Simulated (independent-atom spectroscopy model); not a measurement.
Simulated ion backscattering from a thin film (Rutherford cross sections with L'Ecuyer screening, mean atomic weights, no energy loss or resonances); ideal resolution, and atoms about as light as the ion give no peak. Conditions: 2 MeV ⁷Li ions, scattering angle 170°.

**Question.** Which composition gives this spectrum?

| energy (keV) | relative intensity |
| --- | --- |
| 801 | 76.3 |
| 1211 | 81.9 |
| 1636 | 100.0 |

In this model the signal per atom, relative to the largest, is 0.0636 for the peak at 801, 0.205 for the peak at 1211, 1.00 for the peak at 1636.

A. LaFe₂P₂
B. LaFe₄P₁₂
C. La₂Fe₃P₁₄
D. La₂Fe₃P₁₃

**Answer.** B. Assignments: 801 P, 1211 Fe, 1636 La. Intensity over signal per atom gives P 76.3/0.0636 ≈ 1200, Fe 81.9/0.205 ≈ 400, La 100.0/1.00 ≈ 100, in the ratio 12 : 4 : 1.
